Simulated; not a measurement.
Phonons of CsCl-type ThTe

Computed with an electronic-structure code (plane waves, PAW, 420 eV cutoff): PBEsol, scalar-relativistic, no spin polarisation, Gaussian smearing of 0.15 eV. The datasets are the program's generated set soft_2.

```cif
data_structure
_symmetry_space_group_name_H-M 'P 1'
_symmetry_Int_Tables_number 1
_cell_length_a 3.7973
_cell_length_b 3.7973
_cell_length_c 3.7973
_cell_angle_alpha 90.000
_cell_angle_beta 90.000
_cell_angle_gamma 90.000
_cell_volume 54.75
loop_
_atom_site_label
_atom_site_type_symbol
_atom_site_fract_x
_atom_site_fract_y
_atom_site_fract_z
_atom_site_occupancy
Th1 Th 0.00000 0.00000 0.00000 1
Te1 Te 0.50000 0.50000 0.50000 1
```

The start was a prototype's sites filled with these elements; the Crystallography Open Database holds the compound in this structure.

Force constants come from finite displacements in a 2×2×2 supercell (the unit cell's 10×10×10 k-mesh, folded to it); the long-range dipole term is not included. Points in reciprocal vectors of this cell: Γ = (0.000, 0.000, 0.000), X = (0.000, 0.500, 0.000), M = (0.500, 0.500, 0.000), R = (0.500, 0.500, 0.500).

Is the structure dynamically stable along this path, and where does the spectrum end?

Yes: no branch is imaginary beyond numerical noise. The highest frequency is 134 cm⁻¹, between M and Γ. Points that don't fit the supercell are interpolated.

Frequencies at the named points (cm⁻¹, imaginary ones negative):
```tsv
point	ω (cm⁻¹)
Γ	0 0 0 125 125 125
X	79 79 109 109 119 129
M	89 89 92 106 133 133
R	111 111 111 129 129 129
```

What does the harmonic approximation give for the vibrational free energy, entropy and heat capacity?

Zero-point energy 19.4 meV/atom.
```tsv
T (K)	F_vib (meV/atom)	S (J/K per mole of atoms)	C_V (J/K per mole of atoms)
100	12.2	17.8	20.6
200	-15.1	33.4	23.8
300	-55.1	43.2	24.4
400	-103.7	50.3	24.6
500	-158.8	55.8	24.7
600	-219.0	60.3	24.8
700	-283.5	64.1	24.8
800	-351.8	67.4	24.9
900	-423.2	70.4	24.9
1000	-497.5	73.0	24.9
```

The highest mode, 134 cm⁻¹, is worth 190 K. At 300 K the heat capacity has reached 98 % of the classical limit 3R = 24.9 J/K per mole of atoms, since all modes lie under k_BT.

The crystal is a metal or nearly so; low and unstable modes depend on mesh and smearing.

Run time: 84 s on 4 threads of Arm Neoverse V1, with other jobs on the host, peak memory 2.1 GiB.

Scalar-relativistic only: spin–orbit splittings of the heavy atoms' levels are missing.
